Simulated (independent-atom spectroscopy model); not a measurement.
**KCr₄O₈: ion backscattering**

Material: KCr₄O₈, density 4.186 g/cm³ (from a DFT-relaxed cell). Calculated for a thin film: kinematic factor at the mean atomic weight, Rutherford cross section in the laboratory frame with L'Ecuyer screening, area = atoms × cross section. Energy loss, isotope splitting and nuclear resonances are left out, resolution is ideal, and atoms about as light as the ion give no peak.

Input settings:

```yaml
task: "rbs"
elements: ["K", "Cr", "O"]
counts: [1, 4, 8]
density: 4.186   # g/cm^3
ion: "He"
ion_energy: 1.0   # MeV
scattering_angle: 150   # deg
```

Conditions: 1 MeV ⁴He ions, scattering angle 150°.

| energy (keV) | assignment | relative intensity | kinematic factor | cross section (b/sr) |
| --- | --- | --- | --- | --- |
| 385 | O | 20.2 | 0.3848 | 0.340 |
| 681 | K | 15.6 | 0.6815 | 2.10 |
| 750 | Cr | 100.0 | 0.7498 | 3.37 |
